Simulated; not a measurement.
Consider the following.

B2O3:
```
CELL_PARAMETERS angstrom
      4.28947     0.00000     0.00000
     -2.14473     3.71479     0.00000
      0.00000     0.00000     8.05249
ATOMIC_POSITIONS crystal
  B  0.75738 0.60456 0.77349
  B  0.39544 0.15282 0.10682
  B  0.84718 0.24262 0.44016
  B  0.60456 0.75738 0.22651
  B  0.15282 0.39544 0.89318
  B  0.24262 0.84718 0.55984
  O  0.16297 0.56128 0.45838
  O  0.43872 0.60168 0.79171
  O  0.39832 0.83703 0.12504
  O  0.56128 0.16297 0.54162
  O  0.60168 0.43872 0.20829
  O  0.83703 0.39832 0.87496
  O  0.00000 0.85259 0.66667
  O  0.14741 0.14741 0.00000
  O  0.85259 0.00000 0.33333
```

This is the LDA-relaxed structure. x, y and z are the axes in which the lattice vectors are written.

**Question.** All from LDA (plane waves, PAW), unless another level is named. Estimate the band gap.

**Answer.** 6.37 eV (indirect).

**Question.** What about the conduction-band minimum?

**Answer.** on the Γ–A line, 89 % of the way from Γ (2 equivalent valleys).

**Question.** Give the valence-band maximum.

**Answer.** off the standard path, at k = (-0.125, 0.469, 0.385).

Space group P3_121. The workflow started from a Materials Project entry (that database holds measured and hypothetical structures alike); the Crystallography Open Database files this formula in space group No. 152, but the cells were not matched. Its standing as an ambient phase is unchecked. The cell was relaxed with LDA under the symmetry of its start; phonons on a q-mesh show no instability.

Potentials: the later of the program's two PAW sets.
